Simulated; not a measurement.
A starting guess for a hypothetical form of carbon, the empty type-II clathrate framework:

```yaml
crystal:
  lattice:
    - [0.00000, 4.78000, 4.78000]
    - [4.78000, 0.00000, 4.78000]
    - [4.78000, 4.78000, 0.00000]
  atoms:
    - { symbol: C, position: [0.25000, 0.25000, 0.25000] }
    - { symbol: C, position: [0.00000, 0.00000, 0.00000] }
    - { symbol: C, position: [0.34250, 0.34250, 0.34250] }
    - { symbol: C, position: [0.90750, 0.90750, 0.90750] }
    - { symbol: C, position: [0.34250, 0.34250, 0.97250] }
    - { symbol: C, position: [0.90750, 0.27750, 0.90750] }
    - { symbol: C, position: [0.97250, 0.34250, 0.34250] }
    - { symbol: C, position: [0.90750, 0.90750, 0.27750] }
    - { symbol: C, position: [0.34250, 0.97250, 0.34250] }
    - { symbol: C, position: [0.27750, 0.90750, 0.90750] }
    - { symbol: C, position: [0.12000, 0.88840, 0.49580] }
    - { symbol: C, position: [0.49580, 0.12000, 0.88840] }
    - { symbol: C, position: [0.88840, 0.49580, 0.12000] }
    - { symbol: C, position: [0.36160, 0.13000, 0.75420] }
    - { symbol: C, position: [0.13000, 0.75420, 0.36160] }
    - { symbol: C, position: [0.75420, 0.36160, 0.13000] }
    - { symbol: C, position: [0.49580, 0.49580, 0.12000] }
    - { symbol: C, position: [0.88840, 0.49580, 0.49580] }
    - { symbol: C, position: [0.12000, 0.49580, 0.88840] }
    - { symbol: C, position: [0.13000, 0.36160, 0.75420] }
    - { symbol: C, position: [0.75420, 0.13000, 0.75420] }
    - { symbol: C, position: [0.36160, 0.75420, 0.75420] }
    - { symbol: C, position: [0.88840, 0.12000, 0.49580] }
    - { symbol: C, position: [0.12000, 0.49580, 0.49580] }
    - { symbol: C, position: [0.49580, 0.88840, 0.49580] }
    - { symbol: C, position: [0.75420, 0.75420, 0.13000] }
    - { symbol: C, position: [0.75420, 0.36160, 0.75420] }
    - { symbol: C, position: [0.75420, 0.13000, 0.36160] }
    - { symbol: C, position: [0.49580, 0.49580, 0.88840] }
    - { symbol: C, position: [0.49580, 0.88840, 0.12000] }
    - { symbol: C, position: [0.49580, 0.12000, 0.49580] }
    - { symbol: C, position: [0.75420, 0.75420, 0.36160] }
    - { symbol: C, position: [0.36160, 0.75420, 0.13000] }
    - { symbol: C, position: [0.13000, 0.75420, 0.75420] }
```

**Question.** What pressure and largest force component does the unnamed program at the r²SCAN level (PAW) find here?

**Answer.** 6.1 GPa and 0.51 eV/Å.

**Question.** Cell and atoms are relaxed under the start's symmetry. What changes?

**Answer.** The volume grows by 1.6 % and the energy changes by -5 meV/atom; space group Fd-3m. Structure at the end of this first relaxation:
```yaml
crystal:
  lattice:
    - [0.00000, 4.80573, 4.80573]
    - [4.80573, 0.00000, 4.80573]
    - [4.80573, 4.80573, 0.00000]
  atoms:
    - { symbol: C, position: [0.25000, 0.25000, 0.25000] }
    - { symbol: C, position: [0.00000, 0.00000, 0.00000] }
    - { symbol: C, position: [0.34146, 0.34146, 0.34146] }
    - { symbol: C, position: [0.90854, 0.90854, 0.90854] }
    - { symbol: C, position: [0.34146, 0.34146, 0.97563] }
    - { symbol: C, position: [0.90854, 0.27437, 0.90854] }
    - { symbol: C, position: [0.97563, 0.34146, 0.34146] }
    - { symbol: C, position: [0.90854, 0.90854, 0.27437] }
    - { symbol: C, position: [0.34146, 0.97563, 0.34146] }
    - { symbol: C, position: [0.27437, 0.90854, 0.90854] }
    - { symbol: C, position: [0.12116, 0.88860, 0.49512] }
    - { symbol: C, position: [0.49512, 0.12116, 0.88860] }
    - { symbol: C, position: [0.88860, 0.49512, 0.12116] }
    - { symbol: C, position: [0.36140, 0.12884, 0.75488] }
    - { symbol: C, position: [0.12884, 0.75488, 0.36140] }
    - { symbol: C, position: [0.75488, 0.36140, 0.12884] }
    - { symbol: C, position: [0.49512, 0.49512, 0.12116] }
    - { symbol: C, position: [0.88860, 0.49512, 0.49512] }
    - { symbol: C, position: [0.12116, 0.49512, 0.88860] }
    - { symbol: C, position: [0.12884, 0.36140, 0.75488] }
    - { symbol: C, position: [0.75488, 0.12884, 0.75488] }
    - { symbol: C, position: [0.36140, 0.75488, 0.75488] }
    - { symbol: C, position: [0.88860, 0.12116, 0.49512] }
    - { symbol: C, position: [0.12116, 0.49512, 0.49512] }
    - { symbol: C, position: [0.49512, 0.88860, 0.49512] }
    - { symbol: C, position: [0.75488, 0.75488, 0.12884] }
    - { symbol: C, position: [0.75488, 0.36140, 0.75488] }
    - { symbol: C, position: [0.75488, 0.12884, 0.36140] }
    - { symbol: C, position: [0.49512, 0.49512, 0.88860] }
    - { symbol: C, position: [0.49512, 0.88860, 0.12116] }
    - { symbol: C, position: [0.49512, 0.12116, 0.49512] }
    - { symbol: C, position: [0.75488, 0.75488, 0.36140] }
    - { symbol: C, position: [0.36140, 0.75488, 0.12884] }
    - { symbol: C, position: [0.12884, 0.75488, 0.75488] }
```

The start of the workflow was typed in or built on a structure type. It is a framework of cages, not diamond, which has the same space group. Symmetry was held in the r²SCAN relaxation; its stability against distortions is not shown here.

Potentials: the later of the program's two PAW sets.
